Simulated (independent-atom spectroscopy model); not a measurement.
Simulated ion backscattering from a thin film (Rutherford cross sections with L'Ecuyer screening, mean atomic weights, no energy loss or resonances); ideal resolution, and atoms about as light as the ion give no peak. Conditions: 2.3 MeV ⁴He ions, scattering angle 170°.

Q: Which composition gives this spectrum?

```
energy (keV)  relative intensity
         834                18.6
        1530               100.0
        1848                95.7
```

In this model the signal per atom, relative to the largest, is 0.0556 for the peak at 834, 0.348 for the peak at 1530, 1.00 for the peak at 1848.

A. K₂Ge₂O₃
B. K₄GeO₄
C. K₁₂Ge₄O₇
D. K₆Ge₂O₇

A: D. Assignments: 834 O, 1530 K, 1848 Ge. Intensity over signal per atom gives O 18.6/0.0556 ≈ 340, K 100.0/0.348 ≈ 290, Ge 95.7/1.00 ≈ 96, in the ratio 7 : 6 : 2.
